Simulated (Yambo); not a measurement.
**AlH3: sweep of GW parameters**

G0W0@PBEsol for AlH$_{3}$ (space group R-3c, No. 167) in Yambo. Reference settings: 4×4×4 Γ-centred k mesh, 143 bands and a 10 Ry block in the screening, 143 bands in G with the Bruneval-Gonze terminator, plasmon pole fitted at 27.2 eV. The PBEsol gap (0, 0.25, 0.25) → Γ on this mesh is 2.35 eV; G0W0 gaps are taken between the same points.

| change from the reference | G0W0 gap (0, 0.25, 0.25) → Γ (eV) | shift of the valence edge (eV) | rough Yambo cost |
|---|---|---|---|
| reference settings | 4.26 | -1.34 | 1 |
| 47 bands in W, 47 bands in G | 4.22 | -1.09 | about 1/3 |
| 88 bands in W, 88 bands in G | 4.24 | -1.26 | within a factor of two |
| 88 bands in G | 4.26 | -1.33 | – |
| 8 Ry block | 4.22 | -1.29 | within a factor of two |
| pole fitted at 40 eV | 4.27 | -1.39 | – |
| no random integration | 4.21 | -1.16 | – |
| 88 bands in G, no terminator | 4.23 | -1.20 | – |
| no terminator | 4.25 | -1.29 | – |

The reference isn't shown to be the converged limit. Costs are rough (shared machines), scaled to the same edge states, and given only for runs that recompute the screening.

Geometry of the Materials Project entry, not relaxed at this level; primitive cell a = b = c = 4.6597 Å, α = β = γ = 56.45°.

A shift is the quasiparticle energy of the state minus its PBEsol energy.
